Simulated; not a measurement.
LiBr (rock salt, Fm-3m) at seven volumes, PBE (plane waves, PAW), scaled uniformly. One row is withheld.

```json
[
 {"V (Å³/atom)": "19.037", "P (GPa)": "2.99", "gap on the k-mesh (eV)": "5.35"},
 {"V (Å³/atom)": "19.665", "P (GPa)": "1.83", "gap on the k-mesh (eV)": "5.19"},
 {"V (Å³/atom)": "20.292", "P (GPa)": "0.84", "gap on the k-mesh (eV)": "5.05"},
 {"V (Å³/atom)": "20.920", "P (GPa)": "0.00", "gap on the k-mesh (eV)": "4.91"},
 {"V (Å³/atom)": "21.547", "P (GPa)": "?", "gap on the k-mesh (eV)": "?"},
 {"V (Å³/atom)": "22.175", "P (GPa)": "-1.32", "gap on the k-mesh (eV)": "4.68"},
 {"V (Å³/atom)": "22.802", "P (GPa)": "-1.83", "gap on the k-mesh (eV)": "4.57"}
]
```

Problem. Fit the shown pressures and predict the withheld one.

Solution. P = (3/2)B₀(x^(7/2) − x^(5/2))[1 + (3/4)(B′ − 4)(x − 1)] with x = (V₀/V)^(2/3). Least squares on the six rows gives V₀ = 20.921 Å³/atom, B₀ = 25.7 GPa, B′ = 4.42. At V = 21.547, x = 0.9805 and P = -0.71 GPa. The run itself gave -0.71 GPa.

Problem. Do the same for the gap.

Solution. A parabola in y = ln(V/V₀) gives E_g = 4.91 + (-4.3)y + (4)y² eV; at y = 0.0295 that is 4.79 eV. The run gave 4.79 eV.

The cell was relaxed with PBE under the symmetry of its start; phonons on a q-mesh show no instability. Spin–orbit coupling is left out wherever it is not named.

Potentials: the later of the program's two PAW sets.
